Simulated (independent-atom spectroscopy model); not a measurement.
# KPO₃: microprobe k-ratios

Material: KPO₃, density 2.441 g/cm³ (from a DFT-relaxed cell). Simulated microprobe data: single-scattering Monte Carlo (8000 tracks, Dirac elastic cross sections, Joy-Luo stopping), k-ratios against notional pure-element standards, absorption on the way out, no fluorescence or Coster-Kronig feeding. H to Be give no line. Absorption of lines under 1 keV comes from tables that are poor there, so their k-ratios are uncertain by tens of per cent; lines near an edge of the matrix are ill-defined too.

Beam 15 keV at normal incidence, take-off angle 40°.

```
line  mass share (%)  k-ratio  k / mass fraction  escaping fraction  mean depth (nm)
K Kα            33.1    0.295               0.89               0.92              670
P Kα            26.2    0.232               0.88               0.86              730
O Kα            40.7    0.108               0.27               0.16              820
```

Run: 0.71 s of CPU time on 1 thread of Intel(R) Xeon(R) Processor @ 2.60GHz (shared host), peak memory 0.87 GiB. The time includes the standards where they had not yet been cached.
